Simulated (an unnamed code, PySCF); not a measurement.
## HIn (SMILES [InH]): values from several kinds of calculation

| quantity | value | level | conditions |
|---|---|---|---|
| dipole moment | 0.98 D | CAM-B3LYP/def2-TZVPD, PySCF | [1] |
| dipole moment | 0.92 D | CAM-B3LYP/def2-TZVPD, PySCF | [2] |
| dipole moment | 0.65 D | HF/def2-TZVPD, PySCF | [1] |
| dipole moment | 0.93 D | PBE/def2-TZVPD, PySCF | [2] |
| dipole moment | 0.98 D | PBE/def2-TZVPD, PySCF | [1] |
| highest occupied level | -6.93 eV | CAM-B3LYP/def2-TZVPD, PySCF | [1] |
| highest occupied level | -6.93 eV | CAM-B3LYP/def2-TZVPD, PySCF | [2] |
| highest occupied level | -7.68 eV | HF/def2-TZVPD, PySCF | [1] |
| highest occupied level | -4.80 eV | PBE/def2-TZVPD, PySCF | [1] |
| highest occupied level | -4.79 eV | PBE/def2-TZVPD, PySCF | [2] |
| mean static polarisability | 51.0 bohr³ | CAM-B3LYP/def2-TZVPD, PySCF | [1] |
| mean static polarisability | 50.9 bohr³ | CAM-B3LYP/def2-TZVPD, PySCF | [2] |
| mean static polarisability | 55.7 bohr³ | HF/def2-TZVPD, PySCF | [1] |
| mean static polarisability | 52.5 bohr³ | PBE/def2-TZVPD, PySCF | [1] |
| orbital gap | 5.97 eV | CAM-B3LYP/def2-TZVPD, PySCF | [2] |
| orbital gap | 5.97 eV | CAM-B3LYP/def2-TZVPD, PySCF | [1] |
| orbital gap | 8.13 eV | HF/def2-TZVPD, PySCF | [1] |
| orbital gap | 2.35 eV | PBE/def2-TZVPD, PySCF | [1] |
| orbital gap | 2.35 eV | PBE/def2-TZVPD, PySCF | [2] |
| atomisation energy | 63.2 kcal/mol | CCSD(T)/CBS(def2-TZVPP,def2-QZVPP) + [FCI - CCSD(T)]/def2-QZVPP, the unnamed code | [3] |
| atomisation energy De | 63.1 kcal/mol | CCSD(T)/CBS(def2-TZVPPD,def2-QZVPPD), the unnamed code | [4] |
| vertical ionisation energy (to the doublet) | 7.89 eV | CCSD(T)/CBS(def2-TZVPPD,def2-QZVPPD), the unnamed code | [4] |

[1] gas phase, geometry B3LYP-D3(BJ)/def2-TZVPD. [2] gas phase, geometry PBE0-D3(BJ)/def2-TZVPD. [3] electronic, to ground-state atoms. No spin-orbit coupling. [4] geometry B3LYP-D3(BJ)/def2-TZVP (unnamed code). Frozen core, no spin-orbit coupling.

Levels differ between rows, so values are not all on one footing.
